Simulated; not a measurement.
## CmAu in the CuAu-type structure

Computed with an electronic-structure code (plane waves, PAW, 420 eV cutoff): LDA, scalar-relativistic, collinear spin, 8×8×10 k-mesh, Gaussian smearing of 0.05 eV; PAW files: the program's generated set soft_2.

Space group P4/mmm (No. 123). a = 3.526 Å, b = 3.526 Å, c = 3.586 Å, α = 90.00°, β = 90.00°, γ = 90.00°
```
atom  site  symmetry       x       y       z
  Cm    1a     4/mmm  0.0000  0.0000  0.0000
  Au    1d     4/mmm  0.5000  0.5000  0.5000
```

The cell came from substitution into a structure type; no database entry of this phase was matched, which doesn't show that none exists.

Magnetic state: ferromagnetic, site spin moments Cm 6.65 μB.

Q: Which orbitals carry the states at the Fermi level, and how many states are there?

A: Within 0.1 eV of it: Cm 6d 47 %, Cm 5f 37 % (shares among the projected shells; no valence p shell of Cm is among them). The density of states at the Fermi level is about 1.5 states/eV per cell, averaged over 0.3 eV.

Density of states (tetrahedra, averaged over 0.5 eV; states/eV per cell of 2 atoms; energy in eV from the Fermi level; projections on Löwdin-orthogonalised atomic orbitals, summed over sites):

| E | total | Cm 5f up | Cm 5f down | Au 5d up | Au 5d down | Cm 6d up |
| --- | --- | --- | --- | --- | --- | --- |
| -7.60 | 0.1 | 0.0 | 0.0 | 0.0 | 0.0 | 0.0 |
| -7.10 | 0.2 | 0.0 | 0.0 | 0.0 | 0.0 | 0.0 |
| -6.60 | 0.3 | 0.0 | 0.0 | 0.0 | 0.0 | 0.0 |
| -6.10 | 1.3 | 0.0 | 0.0 | 0.5 | 0.1 | 0.2 |
| -5.60 | 5.1 | 0.1 | 0.0 | 1.9 | 1.9 | 0.3 |
| -5.10 | 7.1 | 0.1 | 0.0 | 3.4 | 2.7 | 0.3 |
| -4.60 | 6.0 | 0.2 | 0.0 | 2.0 | 3.2 | 0.1 |
| -4.10 | 2.0 | 0.1 | 0.0 | 0.6 | 0.8 | 0.1 |
| -3.60 | 1.2 | 0.3 | 0.0 | 0.3 | 0.2 | 0.1 |
| -3.10 | 2.8 | 1.9 | 0.0 | 0.0 | 0.3 | 0.1 |
| -2.60 | 11.5 | 10.6 | 0.0 | 0.5 | 0.0 | 0.2 |
| -2.10 | 0.7 | 0.4 | 0.0 | 0.1 | 0.0 | 0.1 |
| -1.60 | 0.4 | 0.0 | 0.0 | 0.0 | 0.0 | 0.1 |
| -1.10 | 0.9 | 0.0 | 0.0 | 0.0 | 0.0 | 0.3 |
| -0.60 | 1.5 | 0.0 | 0.2 | 0.1 | 0.1 | 0.4 |
| -0.10 | 1.5 | 0.0 | 0.4 | 0.1 | 0.0 | 0.4 |
| 0.40 | 5.0 | 0.0 | 3.6 | 0.1 | 0.0 | 0.7 |
| 0.90 | 9.5 | 0.0 | 8.0 | 0.1 | 0.1 | 0.7 |
| 1.40 | 2.4 | 0.0 | 0.9 | 0.0 | 0.1 | 0.5 |
| 1.90 | 1.9 | 0.0 | 0.2 | 0.0 | 0.0 | 0.7 |
| 2.40 | 1.1 | 0.0 | 0.1 | 0.0 | 0.0 | 0.5 |
| 2.90 | 1.6 | 0.0 | 0.1 | 0.0 | 0.0 | 0.5 |
| 3.40 | 1.1 | 0.0 | 0.1 | 0.0 | 0.0 | 0.3 |
| 3.90 | 1.2 | 0.0 | 0.1 | 0.0 | 0.0 | 0.3 |
| 4.40 | 1.2 | 0.0 | 0.0 | 0.0 | 0.0 | 0.6 |
| 4.90 | 1.5 | 0.0 | 0.0 | 0.1 | 0.0 | 0.9 |
| 5.40 | 0.9 | 0.0 | 0.0 | 0.0 | 0.0 | 0.2 |

Without a U the 5f levels of Cm lie too near the Fermi level, so their share of the states there, and what hangs on it, is overstated. These numbers lack spin–orbit coupling. The run wasn't fully tested for a lower electronic state. Site moments are of spin, integrated over atomic spheres. Only parallel moments were tried, so the real magnetic order may be another.

Run time: the run behind this (2 atoms in its input, 2 SCF iterations) took 13 s of wall time on 4 threads (processor not recorded). The program was a development build.
